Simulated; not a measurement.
A: YRu₂Si₂ (space group I4/mmm), a = b = 4.1780 Å, c = 9.5940 Å, α = β = γ = 90.00°
B: TiB$_{2}$ (AlB2 type, space group P6/mmm), a = b = 3.032 Å, c = 3.224 Å, α = β = 90.00°, γ = 120.00°
C: Ge₂Sb₂Te₅ (Ge2Sb2Te5-Kooi type, space group P-3m1), a = b = 4.2933 Å, c = 17.6342 Å, α = β = 90.00°, γ = 120.00°
D: Se (trigonal-Se type, space group P3_121), a = b = 4.535 Å, c = 5.041 Å, α = β = 90.00°, γ = 120.00°

Scan: energy against volume (even scaling of the relaxed cell, symmetry kept). One method and one kind of scan serve all of them; meshes and ranges differ. All were relaxed with their symmetry unable to fall. Spin-orbit coupling is left out. TiB2 is run without spin polarisation. YRu2Si2 is run without spin polarisation.

Q: Rank these by bulk modulus at fixed cell shape (fitted) (lowest first), as PBE (plane waves to 420 eV, PAW, scalar-relativistic) gives it.

A: D (13.8 GPa), C (25.4 GPa), A (151 GPa), B (255 GPa)

(Under strain, the slope of the energy per volume gives the stress and its curvature an elastic modulus.)
